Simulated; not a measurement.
Polymorphs of Ga$_{2}$O$_{3}$, each relaxed with plane-wave PAW r²SCAN:

A: corundum (R-3c)
a = b = 4.9846 Å, c = 13.4404 Å, α = β = 90.00°, γ = 120.00°

```
atom  site  symmetry       x       y       z
----  ----  --------  ------  ------  ------
Ga     12c        3.  0.0000  0.0000  0.1446
O      18e        .2  0.3036  0.3036  0.7500
```

B: La2O3 or Ni2Al3 type (P-3m1)
a = b = 2.9911 Å, c = 6.8406 Å, α = β = 90.00°, γ = 120.00°

| atom | site | symmetry | x | y | z |
|---|---|---|---|---|---|
| Ga | 2d | 3m. | 0.3333 | 0.6667 | 0.2041 |
| O | 1a | -3m. | 0.0000 | 0.0000 | 0.0000 |
| O | 2d | 3m. | 0.6667 | 0.3333 | 0.3086 |

Put the candidates in order of energy per atom at 0 K, lowest first, for r²SCAN.

A (+0 meV/atom), B (+161 meV/atom)

Give each one's gap.

A 3.56 eV; B 3.13 eV.

Constructed cells (a structure type filled with these elements, in neither database checked): B. Not the usual ambient phase: A and B (that is monoclinic β-Ga$_{2}$O$_{3}$, C2/m, which is not among the candidates; A is the metastable α phase). Unstable at this level: B. All cells were relaxed under the symmetry of their starts (and spin orders); stability against distortions was not tested throughout. Scalar-relativistic: spin–orbit coupling is off unless named, which matters more the heavier the elements.

Energies hold the estimated change up to a 700 eV cutoff; steps of a few meV lie near the error of the meshes.

Potentials: the earlier of the program's two PAW sets.
